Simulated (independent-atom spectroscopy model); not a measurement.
**RbCNO: X-ray fluorescence**

Material: RbCNO, density 2.746 g/cm³ (from a DFT-relaxed cell). Calculated with the Sherman equation for a thick sample under monochromatic light: primary fluorescence only, ideal detector. Only a fixed set of main lines is modelled (Kα, Kβ; from Sc Lℓ, Lη, Lα, Lβ1-4,6,15, Lγ1-3; from Gd Mα and Mβ, which are rough), and Siegbahn partners within 80 eV are merged at their weighted mean. Lines under 1 keV or 0.3 % are left out.

Input settings:

```yaml
task: "xrf"
elements: ["Rb", "C", "N", "O"]
counts: [1, 1, 1, 1]
density: 2.746   # g/cm^3
photon_energy: 22.163   # keV
incidence_angle: 45   # deg
take_off_angle: 45   # deg
```

Conditions: 22.163 keV photons, incidence 45°, take-off 45° from the surface.

```
energy (keV)  assignment  relative intensity  depth (μm)
      13.375    Rb Kα1,2               100.0          53
      14.958    Rb Kβ1,3                17.2          58
      15.185      Rb Kβ2                 2.0          59
```

The depth is the 1/e sampling depth of each line in this geometry.

No peak is listed for C, N, O: its lines are not excited, lie outside the range or fall under the cut.
